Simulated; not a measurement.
NaPt3O4:
```
CELL_PARAMETERS angstrom
      5.67995     0.00000     0.00000
      0.00000     5.67995     0.00000
      0.00000     0.00000     5.67995
ATOMIC_POSITIONS crystal
  Na 0.50000 0.50000 0.50000
  Na 0.00000 0.00000 0.00000
  Pt 0.75000 0.00000 0.50000
  Pt 0.25000 0.00000 0.50000
  Pt 0.50000 0.25000 0.00000
  Pt 0.50000 0.75000 0.00000
  Pt 0.00000 0.50000 0.25000
  Pt 0.00000 0.50000 0.75000
  O  0.75000 0.25000 0.25000
  O  0.25000 0.75000 0.75000
  O  0.25000 0.25000 0.75000
  O  0.75000 0.75000 0.25000
  O  0.25000 0.75000 0.25000
  O  0.75000 0.25000 0.75000
  O  0.75000 0.75000 0.75000
  O  0.25000 0.25000 0.25000
```

Relaxed with PBEsol. Special points in fractions of this cell's reciprocal vectors: Γ (0.000, 0.000, 0.000); X (0.000, 0.500, 0.000); M (0.500, 0.500, 0.000); R (0.500, 0.500, 0.500).

Task: List the band energies nearest the Fermi level at these points for PBEsol in a plane-wave PAW code.

Result: In eV from the Fermi level; about four levels below and three above (degenerate sets whole), none deeper than 8.9 eV; points with the same levels are listed once. The Fermi level is that of a 7×7×7 k-mesh (14.79 eV); an 11×11×11 mesh puts it at 14.67 eV, which would raise all levels listed here by about 0.1 eV, so the side on which the M level at -0.11 eV falls is not settled.

```
k                                            below                          above
-  -----------------------------------------------  -----------------------------
Γ                    -0.78 -0.78 -0.78 -0.19 -0.15                 0.74 0.74 0.74
X                          -0.91 -0.91 -0.71 -0.71            0.55 0.55 1.30 1.30
M                    -0.67 -0.67 -0.52 -0.42 -0.11                 0.76 1.49 2.37
R  -1.20 -1.20 -1.20 -1.20 -1.20 -1.20 -1.13 -1.13  1.85 1.85 1.85 1.85 1.85 1.85
```

Space group Pm-3n. The workflow started from a Materials Project entry (that database holds measured and hypothetical structures alike); the Crystallography Open Database files this formula in space group No. 223, but the cells were not matched. Whether it is the stable phase at ambient conditions was not checked. The PBEsol relaxation kept the symmetry of its start; its stability against distortions is not shown here. No spin polarisation was allowed. Spin–orbit coupling is left out wherever it is not named.

Potentials: the earlier of the program's two PAW sets. The files were generated under PBE; for other functionals the program regenerates the frozen cores, and for LDA and PBEsol the local potential too.
